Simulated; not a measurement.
InCl:
```
InCl
1.0
    2.22045    -6.29955     0.00000
    2.22045     6.29955     0.00000
    0.00000     0.00000     4.48144
In Cl
2 2
Direct
  0.38436   0.61564   0.75000
  0.61564   0.38436   0.25000
  0.84344   0.15656   0.25000
  0.15656   0.84344   0.75000
```

This is the PBE-relaxed structure. Cartesian axes are those of the cell as given.

Q: All from PBE in a plane-wave PAW code, unless another level is named. Predict the smallest direct gap on the standard path.

A: 1.67 eV.

Q: Give the conduction-band minimum.

A: on the T–Y line, 25 % of the way from T (k = -0.500, -0.500, 0.375) (2 equivalent valleys).

Q: Give the weight of the conduction-edge state by species (Voronoi cells).

A: In 68 %, Cl 32 %.

Space group Cmcm. The first step of the workflow began from a Materials Project structure, measured or hypothetical; the Crystallography Open Database copy checked does not list it. COD files the formula under space group No. 198, so this cell is another polymorph or a model. Its standing as an ambient phase is unchecked. Symmetry was held in the PBE relaxation; its stability against distortions is not shown here. A crystal of weakly bound chains computed without a dispersion correction: the cell and the soft elastic constants depend strongly on that. Scalar-relativistic: spin–orbit coupling is off unless named, which matters more the heavier the elements.

Potentials: the later of the program's two PAW sets.
